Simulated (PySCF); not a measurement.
# C2HCl2+ cation (SMILES Cl[C+]=CCl): properties at several levels of theory

All values are for the planar cation (charge +1), run as a closed-shell singlet; other spin states are not compared here.

```csv
quantity,value,level,conditions
highest occupied level,-13.59 eV,"B3LYP/def2-TZVPD, PySCF",[1]
highest occupied level,-16.73 eV,"HF/def2-TZVPD, PySCF",[2]
highest occupied level,-12.58 eV,"PBE/def2-TZVPD, PySCF",[1]
mean static polarisability,49.7 bohr³,"B3LYP/def2-TZVPD, PySCF",[1]
mean static polarisability,47.0 bohr³,"HF/def2-TZVPD, PySCF",[2]
mean static polarisability,50.7 bohr³,"PBE/def2-TZVPD, PySCF",[1]
orbital gap,3.12 eV,"B3LYP/def2-TZVPD, PySCF",[1]
orbital gap,10.69 eV,"HF/def2-TZVPD, PySCF",[2]
orbital gap,1.32 eV,"PBE/def2-TZVPD, PySCF",[1]
```

[1] gas phase, geometry PBE0-D3(BJ)/def2-SVP. [2] gas phase, geometry B3LYP-D3(BJ)/def2-SVP.

Each value carries the errors of the level beside it; levels differ from row to row.
